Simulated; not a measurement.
AlNi3 (space group P6_3/mmc)

```xyz
8
Lattice="5.0044 0.0000 0.0000 -2.5022 4.3339 0.0000 0.0000 0.0000 4.0266" Properties=species:S:1:pos:R:3 pbc="T T T"
Al     2.5022     1.4446     1.0066
Al     0.0000     2.8893     3.0199
Ni     1.2337     0.7123     3.0199
Ni     1.2685     3.6216     1.0066
Ni     0.0000     1.4245     1.0066
Ni     2.5022     2.9094     3.0199
Ni     3.7707     0.7123     3.0199
Ni    -1.2685     3.6216     1.0066
```

The slice is a (-1 1 0 0) plane (indices of the conventional cell) through the point (0.836, 0.671, 0.750) (fractional), spanned by u = [001] and v = [110] in vectors of this cell: u (4.03 Å) and v (5.00 Å, at 90° to u). It covers one period; positions are fractions (u, v).

Level of theory: PBEsol (plane waves to 420 eV, PAW, scalar-relativistic). k mesh 11×11×12. Near the nuclei the fields are pseudised (PAW); where an atom keeps semicore shells as valence, they peak there. AlNi3 was relaxed with its symmetry unable to fall. Relaxed AlNi3 ends ferromagnetic. This structure of AlNi3 comes from the Materials Project and wasn't matched to a measured cell, so whether it has been observed is unchecked; the measured ambient cells at hand have space group No. 221. Other magnetic orders were not checked, so this need not be the ground state.

What is the ELF at the midpoint of the shortest Ni–Ni line in this plane (2.47 Å)?

0.27.

What is the valence density on the shortest Ni–Ni line in this plane (2.47 Å), at its midpoint?

0.34 e/Å³.

Sketch the spin density, up minus down on this plane as a map.


```tsv
v \ u	0.00	0.12	0.25	0.38	0.50	0.62	0.75	0.88
0.90	0.12	0.01	0.00	0.00	0.00	0.00	0.00	0.01
0.80	0.00	0.00	0.00	0.00	0.00	0.00	0.00	0.00
0.70	0.00	0.00	0.00	0.00	0.00	0.00	0.00	0.00
0.60	0.10	0.01	0.00	0.00	0.00	0.00	0.00	0.01
0.50	0.73	0.09	0.00	0.00	0.00	0.00	0.00	0.09
0.40	0.15	0.01	0.00	0.00	0.00	0.00	0.00	0.01
0.30	0.00	0.00	0.00	0.00	0.02	0.00	0.00	0.00
0.20	0.00	0.00	0.00	0.00	0.02	0.00	0.00	0.00
0.10	0.12	0.01	0.00	0.00	0.00	0.00	0.00	0.01
0.00	0.74	0.10	0.00	0.00	0.00	0.00	0.00	0.10
```

Values: spin density, up minus down in e/Å³.
